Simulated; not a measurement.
BeSe:
```
CELL_PARAMETERS angstrom
      0.00000     2.56446     2.56446
      2.56446     0.00000     2.56446
      2.56446     2.56446     0.00000
ATOMIC_POSITIONS crystal
  Se 0.75000 0.75000 0.75000
  Be 0.00000 0.00000 0.00000
```

Relaxed with PBEsol.

Problem. Give charges and volumes of the independent atoms from Bader basins, PBEsol in a plane-wave PAW code.

Solution. 

```
atom  Bader charge (e)  Bader volume (Å³)
----  ----------------  -----------------
Se1              -1.57               31.1
Be2              +1.57                2.6
```

Space group F-43m (zinc blende). The cell was relaxed with PBEsol under the symmetry of its start.

Potentials: the later of the program's two PAW sets.
